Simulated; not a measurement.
An elastic tensor (GPa, Voigt order, standard axes) from PBEsol in a plane-wave PAW code:

```tsv
	1	2	3	4	5	6
1	453	168	168	0.0	0.0	0.0
2	168	453	168	0.0	0.0	0.0
3	168	168	453	0.0	0.0	0.0
4	0.0	0.0	0.0	312	0.0	0.0
5	0.0	0.0	0.0	0.0	312	0.0
6	0.0	0.0	0.0	0.0	0.0	312
```

**Question.** Which compound is it?
A. RbCl, rock salt
B. KCl, rock salt
C. AlN, rock salt
D. RbBr, rock salt

**Answer.** C, AlN, rock salt

Space group Fm-3m (rock salt). This is a known high-pressure phase of the composition, computed here at zero pressure and temperature. The cell was relaxed with PBEsol under the symmetry of its start; its stability against distortions is not shown here.

Potentials: the later of the program's two PAW sets.
